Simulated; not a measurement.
## Is this LiCa3 structure stable?

The cell was found from a structure generator's guess, not taken from experiment.

Computed with DFT PBE, scalar-relativistic, plane waves, PAW. Settings of the last relaxation (4-atom cell): 420 eV, 12×12×6 k points, Gaussian smearing of 0.10 eV, no spin polarisation.

```
Li Ca
1.0
     3.86130    0.00000    0.00000
    -1.93065    3.34399    0.00000
     0.00000    0.00000   11.75281
Li Ca
1 3
Direct
  0.00000 0.00000 0.50000
  0.66667 0.33333 0.72823
  0.66667 0.33333 0.27177
  0.00000 0.00000 0.00000
```

Formation energies are uncorrected and refer to the elements' standard structures at the same level.

Problem. These tests were run: energy against the elements; phonons on a 2×2×1 q mesh. What do they show?

Solution.

```
                       test                            result
energy against the elements                     +0.06 eV/atom
  phonons on a 2×2×1 q mesh  imaginary modes down to 20i cm⁻¹
```

It fails one test: energy against the elements. It may still be a metastable minimum. Undecided within the accuracy: phonons on a 2×2×1 q mesh.

The run for the phonons used a 12×12×6 k mesh and Fermi–Dirac smearing of 0.15 eV.

Wall-clock times, where recorded: PBE single point (4 atoms), 3.8 s; PBE cell relaxation (4 atoms), 7 min; PBE phonon run, 34 min. They ran on one thread of Arm Neoverse V1. Each time covers all that its run computed. The hosts were shared, so the times are rough. The program was a development build.
